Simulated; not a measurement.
# Stress against strain in Cu₃Pd

```
CELL_PARAMETERS angstrom
3.72200 0.00000 0.00000
0.00000 3.72200 0.00000
0.00000 0.00000 3.72200
ATOMIC_POSITIONS crystal
Cu 0.00000 0.50000 0.50000
Cu 0.50000 0.00000 0.50000
Cu 0.50000 0.50000 0.00000
Pd 0.00000 0.00000 0.00000
```

Atoms are numbered in the order listed.

The geometry is COD entry 1524619, unchecked; take it as a test cell. It differs from other determinations.

Spin polarisation is left out, and whether a magnetic state lies lower isn't shown here.

These are results of an electronic-structure code, DFT, PBEsol, all-electron LAPW, scalar-relativistic, not measurements.

The runs use a Γ-centred 9×9×9 k mesh, Fermi–Dirac smearing of 0.05 eV, basis error target 0.5 meV/atom, no spin polarisation.

The strain is applied along the Cartesian axes of the cell as listed (the other components stay zero). Fractional coordinates are held (clamped ions).

σ is the change of stress from the unstrained cell, whose pressure is -8.39 GPa (positive in compression); in σ tension is positive, so slopes are stress–strain coefficients at that pressure. In a metal the k mesh adds noise.

Only quantities that a quadratic follows smoothly over the whole series are listed; rougher ones are left out.

```
    εzz  σzz (GPa)  σxx (GPa)
-0.0200      -3.48      -2.53
 0.0000       0.00       0.00
 0.0100       1.60       1.10
 0.0200       3.13       2.10
```

**Question.** Fit the series and read off the stiffness at zero strain.

**Answer.** Least-squares fits y = p0 + p1 x + p2 x² to the rows give σzz (GPa): p1 = 165, p2 = -430; σxx (GPa): p1 = 116, p2 = -530. So C11 = 165 GPa and C12 = 116 GPa, which gives B = (C11 + 2 C12)/3 = 132 GPa.

**Question.** One run, at εzz = -0.0100, is withheld. Predict its row.

**Answer.** The fits give -1.70, -1.21; the run gave -1.68, -1.22.

Run times: 5 timed runs behind this (inputs of 4 atoms) took 58 to 76 s of wall time each (median 59 s), on one thread of Arm Neoverse V2 or Intel Xeon 6975P-C (Granite Rapids). Launch command: `dft run input.yaml --threads 1 --pin off --max-ram 4096MiB --backend cpu --events-out ev --progress --plain --runs-dir out`. The hosts were shared, and the program was a development build.
